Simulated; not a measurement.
# Deforming InAg

```yaml
crystal:
  lattice:
    - [3.46479, 0.00000, 0.00000]
    - [0.00000, 3.46479, 0.00000]
    - [0.00000, 0.00000, 3.46479]
  atoms:
    - { symbol: In, position: [0.50000, 0.50000, 0.50000] }
    - { symbol: Ag, position: [0.00000, 0.00000, 0.00000] }
```

Atom numbers follow the list: In1, Ag2.

Structure from Materials Project entry mp-1009018 (possibly hypothetical), not relaxed further.

Spin–orbit coupling is left out, though it moves levels of the heavy atoms by tenths of an eV or more.

Method: DFT, r2SCAN, all-electron LAPW, scalar-relativistic.

Numerical set-up: a Γ-centred 12×12×12 k mesh, Fermi–Dirac smearing of 0.08 eV, basis error target 0.25 meV/atom, no spin polarisation.

The unchanged cell is at -0.20 GPa.

In a metal, stresses and small energies carry noise from the k mesh.

x, y and z are the Cartesian axes of the cell as listed; fractional coordinates follow a strain, and an engineering shear is twice the off-diagonal strain component.

With this change (z strained by -1 % at fixed volume), what becomes of the energy and stress?

Energy change under 1 meV/atom; stress change (xx, yy, zz, yz, xz, xy) 0.00, 0.00, -0.01, 0.00, 0.00, 0.00 GPa, compression positive.

With this change (equal xy, yz and zx engineering shear strains of -1.5 %), what becomes of the energy and stress?

Energy change under 1 meV/atom; stress change (xx, yy, zz, yz, xz, xy) 0.02, 0.02, 0.02, 0.01, 0.01, 0.01 GPa, compression positive.

With this change (atom 1 (In) moved by (0.0212, 0.0212, 0.0000) Å), what becomes of the energy and stress and forces?

Energy change under 1 meV/atom; stress change (xx, yy, zz, yz, xz, xy) 0.02, 0.02, 0.02, 0.00, 0.00, 0.02 GPa, compression positive; change of the force on In1 (-0.040, -0.040, 0.000) eV/Å.

What force constant does this one finite step give for In1 along its displacement (all its periodic images move with it)?

k = −ΔF·u/|u|² = 1.90 eV/Å², so the force pulls the atom back.

Cost: 4 timed runs behind this (inputs of 2 atoms) took 26 s to 2.1 min of wall time each, on one thread (processor not recorded). Launch command of the longest: `dft run input.yaml --threads 1 --pin off --max-ram 2048MiB --backend cpu --events-out ev --progress --plain --runs-dir out`. The program was a development build.
